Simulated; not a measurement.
GaN:
```yaml
crystal:
  lattice:
    - [2.70255, 0.00000, 0.00000]
    - [0.00000, 2.70255, 0.00000]
    - [0.00000, 0.00000, 2.70255]
  atoms:
    - { symbol: Ga, position: [0.00000, 0.00000, 0.00000] }
    - { symbol: N, position: [0.50000, 0.50000, 0.50000] }
```

Relaxed with PBEsol. Special points in fractions of this cell's reciprocal vectors: Γ (0.000, 0.000, 0.000); X (0.000, 0.500, 0.000); M (0.500, 0.500, 0.000); R (0.500, 0.500, 0.500).

List the band energies nearest the Fermi level at these points for plane-wave PAW PBEsol.

In eV from the Fermi level; about four levels below and three above (degenerate sets whole), none deeper than 8.9 eV; … stands for higher levels left out; points with the same levels are listed once.

| k | below | above |
|---|---|---|
| Γ | -1.51 -1.38 -1.38 -1.38 | … |
| X | – | 0.08 0.08 3.68 |
| M | -6.51 -6.51 -2.61 | 0.47 … |
| R | -3.14 -3.14 -3.14 | … |

Space group Pm-3m (CsCl type). A made-up cell: these elements were put on the sites of a structure type; neither database checked (COD, Materials Project) lists it. It is not the phase usual at ambient conditions (space group No. 186, 216). Symmetry was held in the PBEsol relaxation. At this level the phase is dynamically unstable (imaginary phonons). Spin–orbit coupling is left out wherever it is not named.

Potentials: the earlier of the program's two PAW sets. The files were generated under PBE; for other functionals the program regenerates the frozen cores, and for LDA and PBEsol the local potential too.
